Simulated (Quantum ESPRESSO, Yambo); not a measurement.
G0W0 results for WSe$_{2}$ monolayer

```
WSe2
1.0
    3.28659     0.00000     0.00000
   -1.64329     2.84627     0.00000
    0.00000     0.00000    16.30000
Se W
2 1
Cartesian
  0.00000   1.89751  -1.68530
  0.00000   1.89751   1.68530
  1.64329   0.94876   0.00000
```

The layer was cut from Materials Project entry mp-1821 and relaxed with PBE+D3(BJ) in a cell 16.3 Å high, with the Coulomb interaction truncated along z.

Starting point: PBE (stringent potentials; pw.x of Quantum ESPRESSO, ONCV potentials, no spin-orbit coupling). G0W0 in Yambo: 6×6×1 Γ-centred k mesh, bands 20 to 122 and a 6 Ry block in the screening, 122 bands in G with the Bruneval-Gonze terminator, plasmon pole fitted at 27.2 eV, slab-truncated Coulomb interaction, stochastic integration of W near q = 0.

| Property | Result |
|---|---|
| PBE gap along the band path | 1.65 eV |
| PBE gap between the mesh's edge points (K → (0.167, 0.167)) | 1.65 eV |
| G0W0 gap between the same points | 2.31 eV |
| PBE smallest direct gap on the mesh (at K) | 1.67 eV |
| G0W0 direct gap at that point | 2.45 eV |

| k point | band | E PBE (eV) | E QP (eV) | shift (eV) | Z |
|---|---|---|---|---|---|
| Γ | VB | -0.43 | -0.51 | -0.08 | 0.75 |
| Γ | CB | 2.98 | 3.81 | 0.82 | 0.75 |
| M | VB | -0.87 | -1.12 | -0.25 | 0.76 |
| M | CB | 2.47 | 3.41 | 0.93 | 0.74 |
| (0.167, 0.167) | VB | -0.80 | -0.81 | -0.01 | 0.75 |
| (0.167, 0.167) | CB | 1.65 | 2.33 | 0.68 | 0.75 |
| K | VB | 0.00 | 0.01 | 0.01 | 0.75 |
| K | CB | 1.67 | 2.47 | 0.80 | 0.75 |

Energies count from the PBE valence-band maximum.

Convergence of the G0W0 settings was not tested.

Spin-orbit coupling is left out, which matters for elements this heavy: edges can move by tenths of an eV.
